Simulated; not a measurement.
ZnPt:
```yaml
crystal:
  lattice:
    - [2.87695, 0.00000, 0.00000]
    - [0.00000, 2.87695, 0.00000]
    - [0.00000, 0.00000, 3.52649]
  atoms:
    - { symbol: Zn, position: [0.50000, 0.50000, 0.50000] }
    - { symbol: Pt, position: [0.00000, 0.00000, 0.00000] }
```

Relaxed with PBE. Special points in fractions of this cell's reciprocal vectors: Γ (0.000, 0.000, 0.000); X (0.000, 0.500, 0.000); M (0.500, 0.500, 0.000); Z (0.000, 0.000, 0.500); R (0.000, 0.500, 0.500); A (0.500, 0.500, 0.500).

Problem. List the band energies nearest the Fermi level at these points for the unnamed program at the PBE with spin–orbit coupling level (PAW).

Solution. In eV from the Fermi level; about four levels below and three above (degenerate sets whole), none deeper than 8.9 eV; points with the same levels are listed once.

| k | below | above |
|---|---|---|
| Γ | -1.45 -1.45 -0.63 -0.63 | 2.35 2.35 7.96 7.96 |
| X | -2.61 -2.61 -1.45 -1.45 | 1.19 1.19 8.76 8.76 |
| M | -0.73 -0.73 -0.08 -0.08 | 0.19 0.19 5.00 5.00 |
| Z | -1.54 -1.54 -0.86 -0.86 | 12.29 12.29 13.04 13.04 |
| R | -1.14 -1.14 -0.92 -0.92 | 3.01 3.01 4.20 4.20 |
| A | -4.79 -4.79 -1.25 -1.25 | 0.17 0.17 2.72 2.72 |

Space group P4/mmm (L1₀ or tetragonal B2). The workflow started from a Materials Project entry (that database holds measured and hypothetical structures alike); the Crystallography Open Database files this formula in space group No. 123, but the cells were not matched. Its standing as an ambient phase is unchecked. Symmetry was held in the PBE relaxation; of distortions, only those at the zone centre were tested. No spin polarisation was allowed.

Potentials: the later of the program's two PAW sets.
